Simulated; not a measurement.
# AcP in the rocksalt structure

The computed numbers are results of PBEsol, scalar-relativistic (no spin polarisation) in a plane-wave PAW code at 600 eV, Γ-centred 10×10×10 mesh, 0.05 eV Gaussian smearing; PAW files: the program's generated set soft_2.

```
CELL_PARAMETERS angstrom
0.00000 3.11162 3.11162
3.11162 0.00000 3.11162
3.11162 3.11162 0.00000
ATOMIC_POSITIONS crystal
Ac 0.50000 0.50000 0.50000
P 0.00000 0.00000 0.00000
```

The structure was built from a prototype; whether the compound forms in it isn't claimed.

The cell above was scaled in volume, its shape and atoms being fixed by the lattice's symmetry. Energies are counted from the cell above.

```
V (Å³/atom)  ΔE (meV/atom)  P from the stress (GPa)
     28.922          11.30                     3.09
     29.525           2.74                     1.47
     30.127           0.00                    -0.01
     30.730           2.62                    -1.36
     31.332          10.09                    -2.59
```

Do the energies and the pressures agree? Compare −ΔE/ΔV between neighbouring points (1 meV/Å³ = 0.1602 GPa) with the mean of their pressures.

```tsv
interval (Å³/atom)	−ΔE/ΔV (GPa)	mean P (GPa)
28.92 to 29.52	2.3	2.3
29.52 to 30.13	0.7	0.7
30.13 to 30.73	-0.7	-0.7
30.73 to 31.33	-2.0	-2.0
```
They differ by 0.01 GPa at most.

What do the two routes give for V0, B0 and B0′?

A third-order Birch–Murnaghan fit of the energies: V0 = 30.12 Å³/atom, B0 = 71 GPa, B0′ = 3.6. A polynomial of P in ln V, with B = −dP/d ln V at P = 0: V0 = 30.12 Å³/atom, B0 = 71 GPa, B0′ = 3.6.

B0·V0 = 70.8 GPa × 30.12 Å³ = 13.32 eV/atom sets the scale: near the minimum ΔE ≈ ½ B0 V0 x², with x = V/V0 − 1, and a pressure of 0.7 GPa squeezes the volume by about 1 %. At the ends of the curve: x = −4.0 % predicts 10.6 meV/atom and the run gives 11.3; x = +4.0 % predicts 10.7 meV/atom and the run gives 10.1. Compression costs more and expansion less than the parabola says, since the crystal stiffens as it shrinks; B0′ measures that.

Scalar-relativistic only: spin–orbit splittings of the heavy atoms' levels are missing. The run is a metal.

Time and hardware: 5 of the runs behind this (PBEsol single point; inputs of 2 atoms) needed 1.7 to 5.5 s of wall time each (median 2 s), on 4 threads (processor not recorded). The program was a development build.
